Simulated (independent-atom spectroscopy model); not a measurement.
**X-ray reflectivity of WS₂ / La / Cu / Si**

Simulated: specular X-ray reflectivity by Parratt recursion with Névot-Croce roughness and Henke factors; no beam divergence or background; θ is the grazing angle of incidence, not 2θ. Photon energy 10000 eV; layers from the top.

```csv
layer,density (g/cm³),thickness (nm),roughness of its top (nm)
WS₂,7.49,5.36,0.75
La,5.71,2.07,0.29
Cu,8.26,2.85,0.22
Si,2.33,substrate,0.53
```

(θ (°), log₁₀ R): (0.100, -0.02), (0.150, -0.03), (0.200, -0.09), (0.250, -0.19), (0.300, -0.43), (0.350, -0.91), (0.400, -1.88), (0.450, -2.60), (0.500, -1.87), (0.550, -1.77), (0.600, -1.91), (0.650, -2.22), (0.700, -2.74), (0.750, -3.29), (0.800, -3.08), (0.850, -2.87), (0.900, -2.85), (0.950, -2.98), (1.000, -3.25), (1.050, -3.69), (1.100, -4.38), (1.150, -5.75), (1.200, -5.35), (1.250, -5.24), (1.300, -5.88), (1.350, -6.10), (1.400, -5.08), (1.450, -4.72), (1.500, -4.59), (1.550, -4.61), (1.600, -4.73), (1.650, -4.94), (1.700, -5.16), (1.750, -5.28), (1.800, -5.27), (1.850, -5.24), (1.900, -5.26), (1.950, -5.32), (2.000, -5.41), (2.050, -5.51)

The reflectivity stays below one half from 0.3° on. Away from its ends the grid shows 5 minima deeper than 0.02 in log₁₀ R, and log₁₀ R is -5.5 at 2.05°.
